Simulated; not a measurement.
Phonons of a relaxed structure of Ti by density-functional perturbation theory (low response-accuracy setting, no LO–TO term) at Γ and zone-boundary points with q components 0 or ½ of the primitive reciprocal vectors. Level of theory: PBEsol (plane waves to 420 eV, PAW, scalar-relativistic). Γ-centred k-mesh 18×18×10, Fermi–Dirac smearing 0.05 eV. The values are rounded to 5 cm⁻¹; in metals and narrow-gap cells they move by 10 % and more with mesh and smearing.

```
Ti
1.0
    2.90043     0.00000     0.00000
   -1.45022     2.51185     0.00000
    0.00000     0.00000     4.59023
Ti
2
Direct
  0.33333   0.66667   0.25000
  0.66667   0.33333   0.75000
```

Space group P6₃/mmc (No. 194), hcp (Mg type).

Are there soft modes? Where, and how strong?

No instability shows at these points (nothing beyond 15i cm⁻¹, the threshold used here). Other wavevectors were not sampled, so this does not prove stability.

Give the phonon wavenumbers.


```json
[
 {"q": "Γ", "wavenumbers (cm⁻¹; i marks imaginary)": "0 (×3), 125 (×2), 190"},
 {"q": "M (½, 0, 0)", "wavenumbers (cm⁻¹; i marks imaginary)": "105, 115, 220, 230, 250, 260"},
 {"q": "A (0, 0, ½)", "wavenumbers (cm⁻¹; i marks imaginary)": "90 (×4), 195 (×2)"},
 {"q": "L (½, 0, ½)", "wavenumbers (cm⁻¹; i marks imaginary)": "180 (×4), 280 (×2)"}
]
```

No spin polarisation in the result.
